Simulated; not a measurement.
**Counting bonds and constraints in disordered SiO2**

A cell of 24 atoms, a random packing after short dynamics, relaxed. Computed with an electronic-structure code, DFT PBE, scalar-relativistic, plane waves, PAW.

Settings: cutoff 420 eV, Γ-centred mesh 3×3×3 on the computed 24-atom cell, Gaussian smearing of 0.02 eV; no spin polarisation.

```
Si O
1.0
     7.35861    0.41196   -0.09561
     0.43208    7.46136    0.39067
    -0.12358    0.33889    6.71400
Si O
8 16
Direct
  0.39427 0.40367 0.08370
  0.98631 0.17416 0.58838
  0.35960 0.14297 0.76114
  0.44525 0.73390 0.69843
  0.86386 0.81235 0.69685
  0.11601 0.86353 0.38407
  0.59583 0.36760 0.50223
  0.14425 0.65468 0.02620
  0.34902 0.92811 0.80007
  0.07253 0.08144 0.39437
  0.97973 0.66479 0.86439
  0.18434 0.45524 0.15902
  0.54664 0.41031 0.25785
  0.50022 0.18720 0.58243
  0.30767 0.77580 0.49387
  0.52487 0.52402 0.63516
  0.81945 0.33041 0.51997
  0.15386 0.25192 0.70455
  0.90747 0.01541 0.73710
  0.94217 0.76934 0.47891
  0.12516 0.82720 0.14992
  0.35914 0.61106 0.92608
  0.42991 0.22801 0.96551
  0.65192 0.79662 0.71472
```

Pairs within 1.2 times the summed covalent radii count as bonded, except two cations (other than C and H) that share an anion, which edge-sharing polyhedra bring close without a bond.

Problem. Compare coordinations with the usual valences, and count constraints.

Solution.
```tsv
element	usual valence	atoms × bonds found
O	2	15×2, 1×3
Si	4	7×4, 1×5
```

22 of 24 atoms have their usual valence (8 − N for groups 14 to 17, three for boron, one for hydrogen), 2 have more bonds and 0 fewer. The mean coordination is 2.75 against 2.67 by the rule. 0 % of the bonds join like atoms. Each atom with r bonds brings r/2 stretching and 2r − 3 bending constraints (no bending for r = 1): 3.88 per atom against 3 degrees of freedom, so by Maxwell counting the network is stressed rigid: without a crystal's symmetry not all bonds and angles can be satisfied, which shows as spread in angles. The angle at bridging O is soft; without those 15 constraints 3.25 remain, still too many.

Problem. What does the disorder cost, and what does it do to the gap?

Solution. It lies 124 meV/atom (12.0 kJ per mole of atoms) above the relaxed crystal (P3_221) at 14 % more volume, and has a gap on the mesh of 4.82 eV against the crystal's 5.68 eV. For scale, laboratory glasses lie about 0.03 to 0.05 eV/atom above their crystals for silica and selenium and 0.1 to 0.15 eV/atom for amorphous Si and Ge.

An odd mesh misses points on the zone edge, so a gap read on it can be too wide.

Cost: 6 runs of about 28 core-minutes in all (earlier runs that led there not counted), on Intel Xeon 6975P-C (Granite Rapids) (shared hosts).